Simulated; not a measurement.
Theory: DFT PBE, scalar-relativistic, plane waves, PAW. All cells share a 420 eV cutoff and Γ-centred k meshes spaced at most about 0.3 Å⁻¹ (about 0.25 or finer for metals, 2π included). No spin polarisation.

Each guess is relaxed in cell and atoms at zero pressure, on a coarse mesh first where it starts far from rest and then on a converged one. The steps can't lower the symmetry of the start, but it can rise. Energies are static (0 K, no zero-point motion).

Two unrelaxed guesses for TaSnI:

A.

```cif
data_structure
_symmetry_space_group_name_H-M 'P3m1'
_symmetry_Int_Tables_number 156
_cell_length_a 4.1299
_cell_length_b 4.1299
_cell_length_c 5.2881
_cell_angle_alpha 90.000
_cell_angle_beta 90.000
_cell_angle_gamma 120.000
_cell_volume 78.11
loop_
_atom_site_label
_atom_site_type_symbol
_atom_site_symmetry_multiplicity
_atom_site_Wyckoff_symbol
_atom_site_fract_x
_atom_site_fract_y
_atom_site_fract_z
_atom_site_occupancy
Ta1 Ta 1 b 0.33333 0.66667 0.00891 1
Sn1 Sn 1 a 0.00000 0.00000 0.73055 1
I1 I 1 c 0.66667 0.33333 0.26054 1
```

B.

```cif
data_structure
_symmetry_space_group_name_H-M 'Amm2'
_symmetry_Int_Tables_number 38
_cell_length_a 4.2057
_cell_length_b 4.8283
_cell_length_c 9.8619
_cell_angle_alpha 90.000
_cell_angle_beta 90.000
_cell_angle_gamma 90.000
_cell_volume 200.26
loop_
_atom_site_label
_atom_site_type_symbol
_atom_site_symmetry_multiplicity
_atom_site_Wyckoff_symbol
_atom_site_fract_x
_atom_site_fract_y
_atom_site_fract_z
_atom_site_occupancy
Ta1 Ta 2 a 0.00000 0.00000 0.28537 1
Sn1 Sn 2 a 0.00000 0.50000 0.38947 1
I1 I 2 a 0.00000 0.50000 0.05119 1
```

Question: Do they relax into the same structure? If not, which is lower?

Answer: No. A ends lower, by 0.66 eV/atom. A: P3m1 at 26.0 Å³/atom → P3m1 at 27.3 Å³/atom; B: Amm2 at 33.4 Å³/atom → P-6m2 at 25.8 Å³/atom. Counting I atoms around Sn and Ta (those within 1.25 times the shortest such distance or 1.15 times the sum of covalent radii, 1.27 where that leaves under three; a plus sign parts nearer from farther groups; the shortest distance is added where it exceeds 1.18 times the sum of covalent radii), the end of A has Ta 3, Sn 3+3 from 4.3 Å and the end of B has Ta 3, Sn 3. End of A. Conventional cell: a = 3.394 Å, c = 8.222 Å. Around Ta lie 3 I at 2.79 Å, 3 Sn at 3.08 Å and 6 Ta at 3.39 Å; around Sn lie 3 Ta at 3.08 Å and 6 Sn at 3.39 Å; I has 3 Ta at 2.79 Å and 6 I at 3.39 Å. End of B. Conventional cell: a = 5.257 Å, c = 3.237 Å. Around Ta lie 3 I at 3.04 Å, 3 Sn at 3.04 Å and 2 Ta at 3.24 Å; Sn is surrounded by 3 I at 3.04 Å, 3 Ta at 3.04 Å and 2 Sn at 3.24 Å; around I lie 3 Sn at 3.04 Å, 3 Ta at 3.04 Å and 2 I at 3.24 Å.

Ends held by symmetry can be saddle points. Even the lowest of the cells shown lies +0.23 eV/atom against the elements. No dispersion correction is applied, so the spacing and binding between layers, chains or molecules are poorly described (P3m1), and this can change margins and order among such cells. These runs have no spin–orbit coupling, which can matter for I and Ta. Some types were kept out of the candidates beforehand, so the set may lack a known form.
